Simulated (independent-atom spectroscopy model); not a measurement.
Calculated: angle-resolved photoelectron peak ratio of a uniform film on a substrate, with effective attenuation lengths from TPP-2M inelastic mean free paths (nominal band gaps) corrected for elastic scattering by the single-scattering albedo, Dirac-Hartree-Slater cross sections, magic-angle geometry in the dipole approximation. Angles are from the surface normal. Film InP (4.26 g/cm³) on GaAs (5.32 g/cm³), photon energy 9251.7 eV, peaks In 2p3/2 (film) and As 2s (substrate).

Attenuation lengths: 8.94 nm for the film peak in the film, 12.0 nm for the substrate peak in the film and 11.0 nm in the substrate.

Question: The model is R = R∞·[1 − exp(−d/(L_f cos θ))]/exp(−d/(L_s cos θ)), with L_f and L_s the lengths of the film and substrate peaks in the film, and R∞ = 2.702 the ratio of the two bulk signals. How thick is the film?

| emission angle (°) | film/substrate ratio |
| --- | --- |
| 0 | 0.285 |
| 10 | 0.290 |
| 20 | 0.304 |
| 30 | 0.331 |
| 40 | 0.375 |
| 45 | 0.408 |
| 50 | 0.450 |
| 55 | 0.507 |

Answer: d = 0.92 nm. At normal emission 1 − exp(−d/L_f) = 0.0978 and exp(−d/L_s) = 0.926, which gives R ≈ 0.285.
